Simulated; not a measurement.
YTl, relaxation

Input:

```yaml
crystal:
  lattice:
    - [3.769803, 0.0, 0.0]
    - [0.0, 3.769803, 0.0]
    - [0.0, 0.0, 3.769803]
  atoms:
    - { symbol: "Y", position: [0.5, 0.5, 0.5] }
    - { symbol: Tl, position: [0.0, 0.0, 0.0] }
  symmetry: { tolerance: 0.0003 }
kpoints:
  mp_grid: { grid: [9, 9, 9], shift: [0, 0, 0] }
magnetization:
  spin_polarized: false
scf:
  occupations: { method: fermi_dirac }
  lower_state_search: "off"
hamiltonian:
  pseudopotentials: { kind: paw }
  xc: r2scan
basis:
  ecutwfc: 500
  fft_grid_basis: typed
relax:
  max_steps: 80
  cell: { p_target: 0.0 }
  f_tol: 0.03
output:
  forces: true
  stress: true
  eigenvalues: true
  bader: true
  populations: true
  elf: true
  write_potential: true
  volumetric_format: npy
  dos:
    e_range: [-12, 8]
    de: 0.05
    projected: { site_lists: { Tl: [Tl], "Y": ["Y"] } }
  write_density: true
checkpoint:
  read: saved_state
```

Launch command:

```bash
dft run input.yaml --threads 2 --pin off --max-ram 2560MiB --backend cpu --events-out ev --progress --plain --runs-dir out
```

Origin of the cell: a known structure type with other elements, at an estimated volume, so it need not be a known compound.

The smearing width isn't typed, so it takes its default of 0.1 eV.

The saved state is a converged single point of the same cell.

Steps («new basis» is an SCF on plane waves selected anew at the same cell):

```json
{"step": "1", "ΔF (meV/atom)": "0.0", "max force component (eV/Å)": "0.000", "P (GPa)": "0.70", "volume (Å³)": "53.57", "SCF iterations": "6", "step was": "accepted"}
{"step": "2", "ΔF (meV/atom)": "-0.5", "max force component (eV/Å)": "0.000", "P (GPa)": "-0.31", "volume (Å³)": "54.46", "SCF iterations": "5", "step was": "accepted"}
{"step": "3", "ΔF (meV/atom)": "-0.6", "max force component (eV/Å)": "0.000", "P (GPa)": "-0.01", "volume (Å³)": "54.18", "SCF iterations": "4", "step was": "accepted"}
{"step": "4", "ΔF (meV/atom)": "-0.7", "max force component (eV/Å)": "0.000", "P (GPa)": "-0.01", "volume (Å³)": "54.18", "SCF iterations": "5", "step was": "new basis"}
```

Before:

Space group Pm-3m (No. 221); the run's cell has a = 3.770 Å, b = 3.770 Å, c = 3.770 Å, α = 90.00°, β = 90.00°, γ = 90.00°. Shortest distances: Tl–Y 3.26 Å.

The relaxed structure.

Space group Pm-3m (No. 221); the run's cell has a = 3.784 Å, b = 3.784 Å, c = 3.784 Å, α = 90.00°, β = 90.00°, γ = 90.00°. Shortest distances: Tl–Y 3.28 Å.

```
CELL_PARAMETERS angstrom
3.78402 0.00000 0.00000
0.00000 3.78402 0.00000
0.00000 0.00000 3.78402
ATOMIC_POSITIONS crystal
Y 0.50000 0.50000 0.50000
Tl 0.00000 0.00000 0.00000
```

```yaml
Free_energy_lowered_by: 0.7 meV/atom
Volume_change: 1.14 %
Final_pressure: -0.01 GPa
Relaxation_steps_listed: 4
Gap_on_the_mesh: none (metal)
```

Caveats: no spin-orbit coupling, though heavy elements are present; the relaxation held the start's symmetry, so the end may be a saddle point.

It ran for 15 s on 2 threads of Arm Neoverse V1 (shared host), peak memory 0.47 GiB, from a saved density.
